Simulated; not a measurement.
# Formation energy of CrB-type AcCu

Method: PBE, scalar-relativistic; no spin polarisation; PAW, 600 eV, Γ-centred 8×8×8 mesh, 0.05 eV Gaussian smearing. The datasets are the program's generated set soft_2.

The structure was built from a prototype; whether the compound forms in it isn't claimed.

The structure is orthorhombic, space group Cmcm (No. 63). The conventional cell has a = 4.280 Å, b = 11.321 Å, c = 4.626 Å, α = 90.00°, β = 90.00°, γ = 90.00°. Around Ac (site symmetry m2m) lie 7 Cu at 3.14 to 3.36 Å. Cu (site symmetry m2m) has 2 Cu at 2.69 Å as nearest neighbours. (Neighbours are counted to 15 % beyond the shortest distance.)

The elements were computed in their standard states with the same datasets, cutoff and functional (metals past bismuth relaxed, though not below 94.5 % of their measured volumes, the rest of the way estimated from pressure and bulk modulus). Total energies depend on the potentials used, so only differences within one code and one set of settings carry meaning.

Energy of the relaxed cell (4 atoms, smearing extrapolated to zero): -45320.131 eV. Elements, in eV/atom: Ac -16034.583, Cu -6625.178.

Question: What is the formation energy?

Answer: [-45320.131 − (2 × -16034.583 + 2 × -6625.178)] / 4 = -0.15 eV/atom, or -15 kJ per mole of atoms.

The value is for 0 K, without zero-point energy. A negative value shows stability against the elements alone, not against other compounds or structures.

Spin–orbit coupling, which matters for such heavy elements, is left out.

Cost: the PBE single point behind this (4 atoms in its input) needed 5.3 min of wall time on 2 threads (processor not recorded). The program was a development build.
